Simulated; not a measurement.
Crystals of one structure type (rock salt) and one family of elements, relaxed and computed with DFT-PBEsol with PAW potentials; HSE06 gaps on those cells.

```tsv
crystal	gap (eV)	HSE06 gap (eV)
NaI	3.59	4.77
KI	3.87	5.03
LiI	4.31	?
KBr	4.34	5.67
KCl	5.10	6.59
CsF	5.39	7.36
LiCl	6.35	7.96
```

Fit a straight line to E_g(HSE06) against E_g and predict the withheld value.

Least squares on the 6 shown rows: E_g(HSE06) = 1.227 × E_g + (0.373), with a scatter of 0.18. For LiI this gives 5.66. The run itself gave 5.31, outside the scatter: the line misses something about this case.

All cells were relaxed under the symmetry of their starts (and spin orders); stability against distortions was not tested throughout. Scalar-relativistic: spin–orbit coupling is off unless named, which matters more the heavier the elements.

Potentials: the later of the program's two PAW sets.
